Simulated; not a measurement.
How the vibrations of MgAl₂C₂ change with volume

Method: DFT LDA, scalar-relativistic, plane waves, PAW. Plane waves to 420 eV; Γ-centred k mesh 12×12×6; fixed occupations. No spin polarisation. Phonons by linear response, acoustic sum rule imposed.

Equilibrium structure at this level:
```xyz
5
Lattice="3.3470 0.0000 0.0000 -1.6735 2.8986 0.0000 0.0000 0.0000 5.7051" Properties=species:S:1:pos:R:3 pbc="T T T"
Mg    0.0000    0.0000    0.0000
Al    0.0000    1.9324    1.9940
Al    1.6735    0.9662    3.7112
C     0.0000    1.9324    4.1709
C     1.6735    0.9662    1.5342
```

Cells at 0.98 and 1.02 times the equilibrium volume were relaxed in shape and atoms as far as symmetry leaves them free; γ = −d ln ν / d ln V, modes matched by rank.

Question: Give the optical frequencies at Γ without the LO field (cm⁻¹) at the three volumes and the mode Grüneisen parameters.

Answer:
```tsv
0.98 V	V	1.02 V	γ	degeneracy
238	225	212	2.97	2
314	295	276	3.16	1
316	309	303	1.04	2
401	390	378	1.45	1
497	490	483	0.70	1
594	583	572	0.95	1
675	659	644	1.16	2
678	663	649	1.09	2
```

Question: What pressures hold the two strained cells, and what bulk modulus follows?

Answer: 2.99 GPa at 0.98 V and -2.71 GPa at 1.02 V, so B = −dP/d ln V ≈ 142 GPa.

Question: How does the gap respond?

Answer: It is 1.80, 1.78 and 1.77 eV at 0.98, 1 and 1.02 V: dE_g/d ln V = -0.7 eV.

Question: And the dielectric constants (a third of the trace)?

Answer: ε∞: 7.77, 7.86, 7.95; ε0: 19.7, 20.9, 22.3, in order of rising volume.

Cost: 6 runs of about 14 core-minutes in all, on Arm Neoverse V2 (shared hosts).